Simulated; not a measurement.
Here is the system:

ZrO2:
```
ZrO2
1.0
    3.62098     0.00000     0.00000
    0.00000     3.62098     0.00000
    0.00000     0.00000     5.28284
Zr O
2 4
Direct
  0.00000   0.00000   0.00000
  0.50000   0.50000   0.50000
  0.00000   0.50000   0.30717
  0.00000   0.50000   0.80717
  0.50000   0.00000   0.19283
  0.50000   0.00000   0.69283
```

This is the PBE-relaxed structure.

Problem. All from DFT-PBE with PAW potentials, unless another level is named. Give the Bader charges.

Solution. Zr +2.61, O -1.30 e.

Space group P4_2/nmc. This is a known high-temperature phase of the composition, computed here at zero pressure and temperature. The PBE relaxation kept the symmetry of its start; its stability against distortions is not shown here. The run is not spin-polarised.

Potentials: the later of the program's two PAW sets.
